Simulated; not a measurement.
A run. Input:

Input:
```yaml
crystal:
  lattice:
    - [3.0253523724, 0.0, 0.0]
    - [-1.5126761862, 2.6200320099, 0.0]
    - [0.0, 0.0, 41.0]
  periodic: [true, true, false]
  atoms:
    - { symbol: F, position: [0.0, 0.0, 0.4123357147] }
    - { symbol: Ti, position: [0.3333333333, 0.6666666667, 0.4432366516] }
    - { symbol: N, position: [0.6666666667, 0.3333333333, 0.4694218228] }
    - { symbol: Ti, position: [0.0, 0.0, 0.5] }
    - { symbol: N, position: [0.3333333333, 0.6666666667, 0.5305781772] }
    - { symbol: Ti, position: [0.6666666667, 0.3333333333, 0.5567633484] }
    - { symbol: F, position: [0.0, 0.0, 0.5876642853] }
kpoints:
  mp_grid: { grid: [24, 24, 1] }
hamiltonian:
  xc: pbe
  pseudopotentials: { kind: paw }
scf:
  occupations: { method: fermi_dirac, width: 0.1 }
phonons:
  method: dfpt
  response_accuracy: low
  eigenvectors: true
  rigid_motions: translations
```

Output (shortened):

```
Pseudopotential: F, paw, valence charge 7
Pseudopotential: Ti, paw, valence charge 12
Pseudopotential: N, paw, valence charge 5
Functional definition: PBE
Crystal: 7 atoms, lattice volume = 324.987 Å³
Basis set: ecut = 420 eV, 6221 PW (Γ), exchange–correlation on 48×48×576 points (8 copies of the dense FFT grid, shifted against one another)
Bands: 37, of which v1, the nominal top of the filled ones, is band 30 counted from 1 (29 counted from 0)
Symmetry: 12 space group operations
k-points: 157 of 576 (irreducible under 2 space group operations, time reversal used)
SCF iter   1: F=—  HF=-9893.767987 eV  |F-HF|=—  |Δ(HF+E_count)|=         —  Δρ=2.52e-3  dr2=3.66e-2  ethr=1.77e-3  ⟨swp⟩=9.3  Hψ=34663  notcnv=0
preconditioner: auto → LDOS
SCF iter   2: F=—  HF=-9893.766718 eV  |F-HF|=—  |Δ(HF+E_count)|=   1.27e-3  Δρ=1.13e-3  dr2=5.03e-3  ethr=6.11e-5  ⟨swp⟩=3.6  Hψ=14700  notcnv=0
SCF iter   3: F=—  HF=-9893.765909 eV  |F-HF|=—  |Δ(HF+E_count)|=   8.09e-4  Δρ=1.51e-4  dr2=5.41e-5  ethr=8.38e-6  ⟨swp⟩=3.7  Hψ=13029  notcnv=0
SCF iter   4: F=—  HF=-9893.765946 eV  |F-HF|=—  |Δ(HF+E_count)|=   3.67e-5  Δρ=6.87e-5  dr2=1.15e-5  ethr=9.01e-8  ⟨swp⟩=3.8  Hψ=15081  notcnv=0
SCF iter   5: F=—  HF=-9893.765952 eV  |F-HF|=—  |Δ(HF+E_count)|=   6.31e-6  Δρ=1.62e-5  dr2=5.73e-7  ethr=1.92e-8  ⟨swp⟩=3.1  Hψ=11510  notcnv=0
SCF iter   6: F=—  HF=-9893.766104 eV  |F-HF|=—  |Δ(HF+E_count)|=   1.52e-4  Δρ=5.27e-6  dr2=6.88e-8  ethr=9.55e-10  ⟨swp⟩=3.8  Hψ=14704  notcnv=0
SCF iter   7: F=—  HF=-9893.766104 eV  |F-HF|=—  |Δ(HF+E_count)|=   2.03e-7  Δρ=1.12e-6  dr2=3.79e-9  ethr=1.15e-10  ⟨swp⟩=3.6  Hψ=13878  notcnv=0
SCF iter   8: F=—  HF=-9893.766104 eV  |F-HF|=—  |Δ(HF+E_count)|=   5.85e-8  Δρ=5.59e-7  dr2=1.35e-9  ethr=6.32e-12  ⟨swp⟩=3.8  Hψ=14231  notcnv=0
SCF iter  11: F=-9893.766104 eV  HF=-9893.766104 eV  |F-HF|=8.73e-11  |Δ(HF+E_count)|=  2.15e-10  Δρ=1.22e-8  dr2=3.56e-13  ethr=1.00e-12  ⟨swp⟩=13.2  Hψ=42415  notcnv=0
SCF 1 converged in 11 iterations: F = -9893.766104 eV  dr2 = 3.56e-13
DFPT response loops at Γ: preconditioner auto → none (partly filled bands, converged f_vac=0.765); β = 0.50; Broyden in place of MSR1
SCF converged after 11 iterations
Free energy (F): -9893.766104 eV
Harris-Foulkes:  -9893.766104 eV  (|F-HF|=8.73e-11)
Internal energy: -9893.637270 eV  (E = F + TS)
E sigma→0 (E₀):  -9893.701687 eV
Entropy (-TS):   -0.128834 eV (-18.405 meV/atom)
Fermi energy:    -4.400770 eV
--- Per-component energies (eV) ---
  E_band       = -1551.104559
  E_kinetic    = 1500.261309
  E_local      = -312489.668455  (includes V_loc(G=0)·N_el)
  E_nonlocal   = 259.272255
  E_hartree    = 155294.997730
  E_xc         = -576.833526
  E_vxc        = -729.654478  (∫ρ·V_xc dr)
  E_paw        = -3797.473458  (= ΣΔE_a)
  E_vpaw       = -681.315194  (= ΣTr[D̂ρ^β])
  E_aug_tail   = 0.004593  (compensation charges beyond the density's cutoff)
  E_ewald      = 149915.802283
  E_smearing   = -0.128834  (= −TS)
  E_closure    = 0.000000  (closes the sum)
  Σ components = -9893.766104   (vs F -9893.766104, Δ=0.00e0)
  [band-id]    e_kinetic+e_local+e_nonlocal+2·e_hartree+e_vxc+e_vpaw+e_augmentation_tail = -1551.104511   (vs E_band -1551.104559, Δ=4.84e-5)
--- Band table (eV; the first three rows and the last of 157) ---
  k-point 0: bands = ["-62.4864", "-62.4808", "-62.0688", "-39.0200", "-38.8814", "-38.5735", "-38.5735", "-38.5715", "-38.5715", "-38.3388", "-38.1465", "-38.1465", "-30.0349", "-30.0330", "-21.1502", "-20.0869", "-12.7489", "-12.0379", "-11.3747", …
  k-point 1: bands = ["-62.4853", "-62.4798", "-62.0679", "-39.0164", "-38.8799", "-38.5826", "-38.5816", "-38.5754", "-38.5731", "-38.3368", "-38.1535", "-38.1479", "-30.0310", "-30.0293", "-21.1301", "-20.0851", "-12.7208", "-12.0439", "-11.3808", …
  k-point 2: bands = ["-62.4821", "-62.4768", "-62.0653", "-39.0060", "-38.8757", "-38.6124", "-38.6071", "-38.5809", "-38.5781", "-38.3318", "-38.1739", "-38.1522", "-30.0199", "-30.0183", "-21.0708", "-20.0799", "-12.6387", "-12.0575", "-11.4875", …
  k-point 156: bands = ["-62.4212", "-62.4205", "-62.0158", "-39.0043", "-38.9694", "-38.8356", "-38.7921", "-38.7749", "-38.7541", "-38.4314", "-38.3324", "-38.2986", "-29.8388", "-29.8388", "-19.9482", "-19.9165", "-12.3375", "-12.3295", "-11.8442", …
--- Phonons (Γ-DFPT): 8 representative perturbations + reference, on 157 of 576 k-points (Σ response iterations 41) ---
  ASR residual: 2.360e-3 → 0.000e0 eV/Å²; symmetrization residual: 2.595e-4 eV/Å²
  ASR residual per site (eV/Å²): 9.99e-5 2.36e-3 9.32e-5 1.05e-3 9.32e-5 2.36e-3 9.99e-5
  Γ frequencies (cm⁻¹): 0.00 0.00 0.00 119.04 119.04 173.67 203.87 203.87 244.50 244.50 251.05 251.05 271.33 458.42 469.25 509.53 525.98 542.19 542.19 543.20 543.20
  non-analytic LO–TO correction: not included (Born effective charges unavailable; polar crystals: no LO–TO splitting at Γ)
```

Cost: roughly 40 core-minutes on shared cores.

Space group P-3m1 (M3X2T2 MXene-type). The layer was typed in or built on a layer type; whether it exists free-standing was not checked. Symmetry was held in the PBE relaxation; its stability against distortions is not shown here. No spin polarisation was allowed. Without spin polarisation and U, an open-shell compound can come out a false metal. As this level gives no gap, phonon frequencies hold no LO–TO term and depend on the k-mesh and smearing (Fermi–Dirac, 0.1 eV here).

Potentials: the later of the program's two PAW sets.

The program is a plane-wave DFT code.
